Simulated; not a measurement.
Consider the following.

InI (space group Cmcm)

```
InI
1.0
    2.43901    -6.44160     0.00000
    2.43901     6.44160     0.00000
    0.00000     0.00000     4.81725
In I
2 2
Direct
  0.39661   0.60339   0.75000
  0.60339   0.39661   0.25000
  0.14677   0.85323   0.75000
  0.85323   0.14677   0.25000
```

In this cell atom 2 (In, nearest neighbour I at 3.219 Å; its periodic images, 4.8 Å or more away, move with it) is moved by s towards the nearest neighbour, unit vector (0.000, -1.000, 0.000); all other atoms and the cell stay fixed.

Method: r2SCAN (plane waves to 500 eV, PAW, scalar-relativistic). k mesh 6×6×6 (Γ-centred), Fermi-Dirac smearing 0.05 eV. E stands for the smeared free energy. InI was relaxed with its symmetry unable to fall. Spin-orbit coupling is left out, though I is heavy. ΔE is measured from the undisplaced structure.

The scan covers s from -0.970 to 0.970 Å in 11 points.

**Question.** Is the energy the same for displacements of ±0.970 Å, and if not, which side lies higher?

**Answer.** Not even: the positive side lies higher at ±0.970 Å. With its periodic images moving along, the atom's site symmetry in this cell is mm2.

**Question.** What is the energy change at s = 0.970 Å?

**Answer.** 2929 meV/cell.

**Question.** What is the force constant k = d²E/ds² of this move at s = 0?

**Answer.** 1.34 eV/Å².

(A displaced cell: forces are minus the slopes of the energy, force constants its curvatures, and phonons follow from these.)
